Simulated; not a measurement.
An input:

Input:
```yaml
crystal:
  lattice:
    - [3.6602, 0.0, 0.0]
    - [0.0, 3.6602, 0.0]
    - [0.0, 0.0, 8.3595]
  atoms:
    - { symbol: Y, position: [0.0, 0.5, 0.73083] }
    - { symbol: Y, position: [0.5, 0.0, 0.26917] }
    - { symbol: Ge, position: [0.0, 0.0, 0.0] }
    - { symbol: Ge, position: [0.5, 0.5, 0.0] }
    - { symbol: O, position: [0.5, 0.0, 0.62254] }
    - { symbol: O, position: [0.0, 0.5, 0.37746] }
kpoints:
  mp_grid: { grid: [7, 7, 3] }
hamiltonian:
  xc: r2scan
  pseudopotentials: { paw: { folder: ./paw }, kind: paw }
scf:
  occupations: { method: gaussian, width: 0.05 }
relax:
  f_tol: 0.02
  max_steps: 150
  cell: {}
output: { eigenvalues: true }
```

Q: How many symmetry operations and irreducible k-points will the run report?

A: 16 operations, 20 of 147 k-points.

Q: With a cutoff of 500 eV, how many plane waves at Γ?

A: 2855.

It took very roughly 100 core-seconds on shared server cores.

Space group P4/nmm. The start of the workflow was typed in or built on a structure type; neither database checked (COD, Materials Project) lists it. Whether it is the stable phase at ambient conditions was not checked. Symmetry was held in the r²SCAN relaxation; whether a distortion lowers the energy is not shown. The run is not spin-polarised.

Potentials: the earlier of the program's two PAW sets. The files were generated under PBE; for other functionals the program regenerates the frozen cores, and for LDA and PBEsol the local potential too.

The program is a plane-wave DFT code.
